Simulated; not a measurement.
YGa2:
```
CELL_PARAMETERS angstrom
      4.21536     0.00000     0.00000
     -2.10768     3.65061     0.00000
      0.00000     0.00000     4.12107
ATOMIC_POSITIONS crystal
  Y  0.00000 0.00000 0.00000
  Ga 0.33333 0.66667 0.50000
  Ga 0.66667 0.33333 0.50000
```

Relaxed with PBE. Special points in fractions of this cell's reciprocal vectors: Γ (0.000, 0.000, 0.000); M (0.500, 0.000, 0.000); K (0.333, 0.333, 0.000); A (0.000, 0.000, 0.500); L (0.500, 0.000, 0.500); H (0.333, 0.333, 0.500).

Problem. List the band energies nearest the Fermi level at these points for the unnamed program at the PBE level (PAW).

Solution. In eV from the Fermi level; about four levels below and three above (degenerate sets whole), none deeper than 8.9 eV; points with the same levels are listed once.

```
k                          below                above
-  -----------------------------  -------------------
Γ        -0.84 -0.84 -0.17 -0.07       1.13 2.96 2.96
M        -6.46 -1.30 -0.83 -0.53       2.57 3.43 3.48
K              -6.48 -6.48 -4.11  0.35 0.35 2.34 2.34
A                    -8.67 -4.35  0.76 0.76 0.79 0.79
L        -5.30 -2.13 -1.67 -1.47       2.02 3.78 3.91
H  -6.38 -6.38 -2.71 -1.30 -1.30       2.82 3.83 3.83
```

Space group P6/mmm. The first step of the workflow began from a Materials Project structure, measured or hypothetical; the Crystallography Open Database files this formula in space group No. 191, but the cells were not matched. Its standing as an ambient phase is unchecked. The PBE relaxation kept the symmetry of its start; its stability against distortions is not shown here. No spin polarisation was allowed. Scalar-relativistic: spin–orbit coupling is off unless named, which matters more the heavier the elements.

Potentials: the earlier of the program's two PAW sets.
